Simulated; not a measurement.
InAs:
```xyz
2
Lattice="0.0000 2.8258 2.8258 2.8258 0.0000 2.8258 2.8258 2.8258 0.0000" Properties=species:S:1:pos:R:3 pbc="T T T"
As     0.0000     0.0000     0.0000
In     2.8258     2.8258     2.8258
```

Relaxed with PBEsol.

Question: Decompose the optical modes at the zone centre into irreducible representations, and say which are infrared and Raman allowed.

Answer: Point group m-3m: Γ_opt = T1u. Infrared: T1u. Raman: none.

Question: Assign frequencies (DFPT, PBEsol in a plane-wave PAW code).

Answer: T1u 122 cm⁻¹.

Space group Fm-3m (rock salt). A made-up cell: these elements were put on the sites of a structure type; the Crystallography Open Database copy checked does not list it. It is not the phase usual at ambient conditions (space group No. 216). Symmetry was held in the PBEsol relaxation; of distortions, only those at the zone centre were tested. As this level gives no gap, phonon frequencies hold no LO–TO term and depend on the k-mesh and smearing (Fermi–Dirac, 0.1 eV here).

Potentials: the later of the program's two PAW sets.
